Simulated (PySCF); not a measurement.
A molecule has these computed properties:

- mean static polarisability (HF/def2-TZVPD, PySCF; gas phase, geometry PBE0-D3(BJ)/def2-TZVP) = 55.2 bohr³
- highest occupied level (PBE/def2-TZVPD, PySCF; gas phase, geometry PBE0-D3(BJ)/def2-TZVP) = -13.68 eV
- orbital gap (PBE/def2-TZVPD, PySCF; gas phase, geometry PBE0-D3(BJ)/def2-TZVP) = 2.83 eV
- mean static polarisability (PBE0/def2-TZVPD, PySCF; gas phase, geometry ωB97X-D3(BJ)/def2-TZVP) = 57.0 bohr³
- orbital gap (HF/def2-TZVPD, PySCF; gas phase, geometry PBE0-D3(BJ)/def2-TZVP) = 10.27 eV
- orbital gap (PBE0/def2-TZVPD, PySCF; gas phase, geometry ωB97X-D3(BJ)/def2-TZVP) = 4.74 eV
- highest occupied level (HF/def2-TZVPD, PySCF; gas phase, geometry PBE0-D3(BJ)/def2-TZVP) = -17.50 eV
- highest occupied level (PBE0/def2-TZVPD, PySCF; gas phase, geometry ωB97X-D3(BJ)/def2-TZVP) = -14.92 eV
- mean static polarisability (PBE/def2-TZVPD, PySCF; gas phase, geometry PBE0-D3(BJ)/def2-TZVP) = 59.1 bohr³

**Question.** To which candidate do these values belong?
A) Sb2 (SMILES [Sb]#[Sb])
B) Cl2Sr (SMILES [Cl][Sr][Cl])
C) HClMg (SMILES [MgH][Cl])
D) Cl2Sb+ (SMILES [Cl][Sb+][Cl])

**Answer.** D, Cl2Sb+ (SMILES [Cl][Sb+][Cl]). The others differ: HClMg (SMILES [MgH][Cl]) has highest occupied level -8.28 eV (PBE0/def2-TZVPD, PySCF; gas phase, geometry r2SCAN-D4/def2-TZVPD) and orbital gap 7.25 eV (PBE0/def2-TZVPD, PySCF; gas phase, geometry r2SCAN-D4/def2-TZVPD); Sb2 (SMILES [Sb]#[Sb]) has highest occupied level -5.79 eV (PBE/def2-TZVPD, PySCF; gas phase, geometry B3LYP-D3(BJ)/def2-TZVP) and mean static polarisability 96.4 bohr³ (PBE/def2-TZVPD, PySCF; gas phase, geometry B3LYP-D3(BJ)/def2-TZVP); Cl2Sr (SMILES [Cl][Sr][Cl]) has highest occupied level -6.60 eV (PBE/def2-TZVPD, PySCF; gas phase, geometry B3LYP-D3(BJ)/def2-TZVP) and highest occupied level -7.92 eV (PBE0/def2-TZVPD, PySCF; gas phase, geometry PBE0-D3(BJ)/def2-TZVP).
